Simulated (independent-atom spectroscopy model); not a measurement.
## X-ray fluorescence of K₅Br₄Cl

Material: K₅Br₄Cl, density 2.598 g/cm³ (from a DFT-relaxed cell). Calculated with the Sherman equation for a thick sample under monochromatic light: primary fluorescence only, ideal detector. Only a fixed set of main lines is modelled (Kα, Kβ; from Sc Lℓ, Lη, Lα, Lβ1-4,6,15, Lγ1-3; from Gd Mα and Mβ, which are rough), and Siegbahn partners within 80 eV are merged at their weighted mean. Lines under 1 keV or 0.3 % are left out.

Input settings:

```yaml
task: "xrf"
elements: ["K", "Br", "Cl"]
counts: [5, 4, 1]
density: 2.598   # g/cm^3
photon_energy: 59.54   # keV
incidence_angle: 60   # deg
take_off_angle: 40   # deg
```

Conditions: 59.54 keV photons, incidence 60°, take-off 40° from the surface.

```tsv
energy (keV)	assignment	relative intensity	depth (μm)
11.908	Br Kα1,2	100.0	64
13.290	Br Kβ1,3	20.5	86
13.469	Br Kβ2	1.6	90
```

The depth is the 1/e sampling depth of each line in this geometry.

No peak is listed for K, Cl: its lines are not excited, lie outside the range or fall under the cut.
